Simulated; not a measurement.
The calculation used an electronic-structure code, DFT PBE, scalar-relativistic, plane waves, PAW. Settings: cutoff 420 eV, Γ-centred meshes spaced at most about 0.3 Å⁻¹, and about 0.25 Å⁻¹ or finer for metals (2π included), Gaussian smearing. Spin is collinear in cells that carry moments; the others ran without spin or lost their moments.

All energies are static (0 K, no zero-point motion).

Two forms of KF5 were relaxed alike.

1. (parallel moments up to 0.8 μB)

Space group P6/mmm (No. 191). a = 5.059 Å, b = 5.059 Å, c = 3.734 Å, α = 90.00°, β = 90.00°, γ = 120.00°
```
atom  site  symmetry       x       y       z
   K    1a     6/mmm  0.0000  0.0000  0.0000
   F    2c      -6m2  0.3333  0.6667  0.0000
   F    3g       mmm  0.5000  0.0000  0.5000
```

2. (no moments)

Space group R-3m:H (No. 166). a = 5.083 Å, b = 5.083 Å, c = 13.570 Å, α = 90.00°, β = 90.00°, γ = 120.00°
| atom | site | symmetry | x | y | z |
| --- | --- | --- | --- | --- | --- |
| K | 3a | -3m | 0.0000 | 0.0000 | 0.0000 |
| F | 6c | 3m | 0.6667 | 0.3333 | 0.6964 |
| F | 6c | 3m | 0.0000 | 0.0000 | 0.7546 |
| F | 3b | -3m | 0.6667 | 0.3333 | 0.8333 |

Question: Which form is favoured at zero pressure, and by what margin per atom?

Answer: Cell 2 is lower, by 0.30 eV/atom. Cell 1 has space group P6/mmm (No. 191), 13.8 Å³/atom and no gap on its mesh; cell 2 has space group R-3m (No. 166), 16.9 Å³/atom and a gap of 1.13 eV. Counting F atoms around K (those within 1.25 times the shortest such distance or 1.15 times the sum of covalent radii, 1.27 where that leaves under three), cell 1 has K 18 and cell 2 has K 14. Cell 2 holds F–F pairs (shortest 1.60 Å); in cell 1 the shortest F–F distance is 2.37 Å. Their magnetic states differ too. The lower one is the more open, so pressure narrows the difference. In cell 1, around K lie 6 F at 2.92 Å and 12 F at 3.14 Å; F on a site of symmetry -6m2 has 6 F at 2.37 Å, 3 F at 2.92 Å and 3 K at 2.92 Å; F on a site of symmetry mmm has 4 F at 2.37 Å, 4 F at 2.53 Å and 4 K at 3.14 Å. In cell 2, around K lie 6 F at 2.96 Å and 8 F at 3.17–3.33 Å; F on a site of symmetry 3m is surrounded by 1 F at 1.60 Å, 1 F at 1.86 Å and 3 K at 2.96 Å; around F on a second site of symmetry 3m lie 1 F at 1.60 Å, 6 F at 3.04–3.12 Å and 4 K at 3.17–3.33 Å; 1 more site not described. Both come from invented guesses.

Kohn–Sham gaps at this level usually fall short of measured ones. The magnetic state reached may not be the lowest. Cells relaxed within their symmetry can be saddle points. Some structure types and database cells were kept out of the candidates from the start, so a known form may be missing.
